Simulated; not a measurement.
BaF2 (space group P6_3/mmc), map over two phonon modes

Relaxed BaF$_{2}$ (space group P6_3/mmc):

```yaml
crystal:
  lattice:
    - [8.62162, 0.00000, 0.00000]
    - [-2.15540, 3.73327, 0.00000]
    - [0.00000, 0.00000, 5.78989]
  atoms:
    - { symbol: Ba, position: [0.16667, 0.66667, 0.25000] }
    - { symbol: Ba, position: [0.66667, 0.66667, 0.25000] }
    - { symbol: Ba, position: [0.33333, 0.33333, 0.75000] }
    - { symbol: Ba, position: [0.83333, 0.33333, 0.75000] }
    - { symbol: F, position: [0.00000, 0.00000, 0.50000] }
    - { symbol: F, position: [0.50000, 0.00000, 0.50000] }
    - { symbol: F, position: [0.00000, 0.00000, 0.00000] }
    - { symbol: F, position: [0.50000, 0.00000, 0.00000] }
    - { symbol: F, position: [0.33333, 0.33333, 0.25000] }
    - { symbol: F, position: [0.83333, 0.33333, 0.25000] }
    - { symbol: F, position: [0.16667, 0.66667, 0.75000] }
    - { symbol: F, position: [0.66667, 0.66667, 0.75000] }
```

The atoms move by Q₁u₁ + Q₂u₂, where u₁ and u₂ are phonon patterns at M = (0.5, 0.0, 0.0) with harmonic wavenumbers 105i cm⁻¹ and 319 cm⁻¹; the cell is fixed. The undisplaced cell, held in its symmetry, isn't the lowest point of the map. (q is in reciprocal vectors of the primitive cell; the cell shown is doubled to hold the pattern.)

```csv
atom,u₁,u₂
Ba1,"(0.000, 0.000, -0.032)","(-0.052, 0.090, 0.000)"
Ba2,"(0.000, 0.000, 0.032)","(0.052, -0.090, 0.000)"
Ba3,"(0.000, 0.000, 0.032)","(-0.052, 0.090, 0.000)"
Ba4,"(0.000, 0.000, -0.032)","(0.052, -0.090, 0.000)"
F5,"(-0.692, -0.399, -0.159)","(0.000, 0.000, 0.000)"
F6,"(0.692, 0.399, 0.159)","(0.000, 0.000, 0.000)"
F7,"(0.692, 0.399, -0.159)","(0.000, 0.000, 0.000)"
F8,"(-0.692, -0.399, 0.159)","(0.000, 0.000, 0.000)"
F9,"(0.000, 0.000, 1.000)","(0.500, -0.866, 0.000)"
F10,"(0.000, 0.000, -1.000)","(-0.500, 0.866, 0.000)"
F11,"(0.000, 0.000, -1.000)","(0.500, -0.866, 0.000)"
F12,"(0.000, 0.000, 1.000)","(-0.500, 0.866, 0.000)"
```

Method: LDA (plane waves to 420 eV, PAW, scalar-relativistic). k mesh 7×7×5 (Γ-centred), Fermi-Dirac smearing 0.05 eV. E stands for the smeared free energy. Stress and pressure are positive under compression. BaF2 was relaxed with its symmetry unable to fall. This structure of BaF2 comes from the Materials Project and wasn't matched to a measured cell, so whether it has been observed is unchecked; the measured ambient cells at hand have space group No. 225. The zero of ΔE is the undisplaced structure. Axes are in Å.

ΔE (meV/cell), with Q₁ across and Q₂ down:

```tsv
Q₂ \ Q₁	-0.594	-0.396	-0.198	0.000	0.198	0.396	0.594
-0.162	663	193	308	410	308	193	663
-0.108	519	1	88	180	88	1	519
-0.054	434	-112	-42	45	-42	-112	434
0.000	406	-149	-85	0	-85	-149	406
0.054	434	-112	-42	45	-42	-112	434
0.108	519	1	88	180	88	1	519
0.162	663	193	308	410	308	193	663
```

P (GPa), with Q₁ across and Q₂ down:

```
Q₂ \ Q₁  -0.594  -0.396  -0.198  0.000  0.198  0.396  0.594
-------  ------  ------  ------  -----  -----  -----  -----
-0.162      7.9     3.6     1.6    1.1    1.6    3.6    7.9
-0.108      7.5     3.1     1.0    0.5    1.0    3.1    7.5
-0.054      7.3     2.8     0.7    0.1    0.7    2.8    7.3
0.000       7.2     2.7     0.6    0.0    0.6    2.7    7.2
0.054       7.3     2.8     0.7    0.1    0.7    2.8    7.3
0.108       7.5     3.1     1.0    0.5    1.0    3.1    7.5
0.162       7.9     3.6     1.6    1.1    1.6    3.6    7.9
```

What the scan shows:

| Item | Result |
|---|---|
| Biquadratic coupling, coefficient of Q₁²Q₂² (polynomial fit) | -20 eV/Å⁴: the modes help each other |
| Where the lowest points lie | on the Q₁ axis |
| Space group at the lowest point | Pnma (No. 62) |
| Lowest place on the grid, met at several equal points | Q₁ = -0.396 Å, Q₂ = 0.000 Å; Q₁ = 0.396 Å, Q₂ = 0.000 Å (-149 meV/cell) |
| Highest place on the grid, met at several equal points | Q₁ = -0.594 Å, Q₂ = -0.162 Å; Q₁ = 0.594 Å, Q₂ = -0.162 Å; Q₁ = -0.594 Å, Q₂ = 0.162 Å; Q₁ = 0.594 Å, Q₂ = 0.162 Å (663 meV/cell) |

(A displaced cell: forces are minus the slopes of the energy, force constants its curvatures, and phonons follow from these.)
